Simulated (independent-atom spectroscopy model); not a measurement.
# Electron backscattering and penetration of K₂NaBP₂

Material: K₂NaBP₂, density 1.773 g/cm³ (from a cell in the Crystallography Open Database). Monte Carlo simulation with 6000 electron tracks, free-atom Dirac elastic cross sections and the Joy-Luo stopping power; no straggling, secondaries or channelling.

Input settings:

```yaml
task: "sem"
elements: ["K", "Na", "B", "P"]
counts: [2, 1, 1, 2]
density: 1.773   # g/cm^3
beam_energy: [2, 20, 25]   # keV
tilt: 60   # deg
```

Beam tilt 60° from the normal.

```tsv
beam (keV)	backscatter coefficient	mean exit energy / beam energy	depth holding 99 % of tracks (nm)	median deposition depth (nm)	radius holding 90 % of exits (nm)
2	0.40	0.70	99	24	69
20	0.40	0.73	4400	1200	3200
25	0.40	0.73	6600	1800	4700
```

Run: 1.2 s of CPU time on 1 thread of Intel(R) Xeon(R) Processor @ 2.60GHz (shared host), peak memory 0.87 GiB.
